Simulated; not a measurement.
## Computed properties of CdS

CdS:
```yaml
crystal:
  lattice:
    - [0.00000, 2.74738, 2.74738]
    - [2.74738, 0.00000, 2.74738]
    - [2.74738, 2.74738, 0.00000]
  atoms:
    - { symbol: Cd, position: [0.00000, 0.00000, 0.00000] }
    - { symbol: S, position: [0.50000, 0.50000, 0.50000] }
```

Space group Fm-3m (No. 225), rock salt; conventional cell a = 5.495 Å, b = 5.495 Å, c = 5.495 Å, α = 90.00°, β = 90.00°, γ = 90.00°.

Method: PBE (plane waves, PAW). Geometry: relaxed at this level of theory. Other levels are named where they apply.

Cell and energy:

```yaml
volume_per_atom: 20.74 Å³
density: 5.78 g/cm³
Formation energy from the elements (no fitted shifts): -51 kJ/mol of atoms
```

Electronic structure:

```yaml
band_gap: 0.26 eV (indirect)
valence_band_maximum: on the K–Γ line, 46 % of the way from K
conduction_band_minimum: at X (3 equivalent valleys)
smallest_direct_gap_on_the_standard_path: 1.60 eV
electron_effective_mass: 0.17, 0.17, 0.39 mₑ (principal values)
HSE06 gap on the PBE cell: 1.22 eV
Gap with spin–orbit coupling: none (metallic)
Z2 indices of the occupied bands with spin–orbit coupling: 0;(000)
```

Mechanics:

```yaml
Bulk modulus (Birch–Murnaghan fit): 72.0 GPa
Pressure derivative B′: 4.7
Elastic constants (relaxed ions, GPa): C11 = 119, C12 = 48.9, C44 = 33.2
mechanical_stability: stable (all eigenvalues of C positive)
hill_bulk_and_shear_moduli: 72.1 and 33.8 GPa
Young's modulus: 87.8 GPa
Poisson's ratio: 0.30
debye_temperature_from_the_elastic_constants: 293 K
```

Dielectric response:

```yaml
Electronic dielectric constant ε∞ (DFPT): 9.15
Static dielectric constant ε0 (ions relaxed, cell fixed): 39.4
Born charges (a third of the trace): Cd +2.99, S -2.99 e
```

Phonons:

```yaml
Highest zone-centre frequency (without LO–TO term): 119 cm⁻¹
zone_centre_stability: no imaginary mode at Γ
dynamical_stability_on_the_path: unstable, down to 98i cm⁻¹
```

Charges:

```yaml
bader_charges: Cd +0.93, S -0.93 e
```

This is a known high-pressure phase of the composition, computed here at zero pressure and temperature. Symmetry was held in the PBE relaxation. The references are the lowest solids computed at this level, not always the standard phases. Spin–orbit coupling is left out wherever it is not named.

Potentials: the later of the program's two PAW sets.
